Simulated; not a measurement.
Monolayer Mo2CO2 (M2XT2 MXene (hcp sites)-type, P-3m1 in the vacuum cell, 5 atoms) under equal strain ε along x and y, atoms relaxed, the unnamed program at the r²SCAN+D4 level (PAW). Strained cells keep size and symmetry, so buckling is not allowed; words on stability below refer to the unstrained layer.

```
ε (%)  tension xx (N/m)
-----  ----------------
-4               -26.79
-2               -12.22
0                  0.00
2                     ?
4                 17.36
```

Q: Fit the shown tensions and predict the withheld one.

A: A parabola gives σ = 0.00 + 551.9ε + (-2946)ε² N/m, whose slope estimates C11 + C12. At ε = 0.02 that is 9.86 N/m. The run itself gave 9.78 N/m.

The layer was typed in or built on a layer type; whether it exists free-standing was not checked. The r²SCAN+D4 relaxation kept the symmetry of its start; its stability against distortions is not shown here. The run is not spin-polarised. No Hubbard U is applied.

Potentials: the later of the program's two PAW sets.
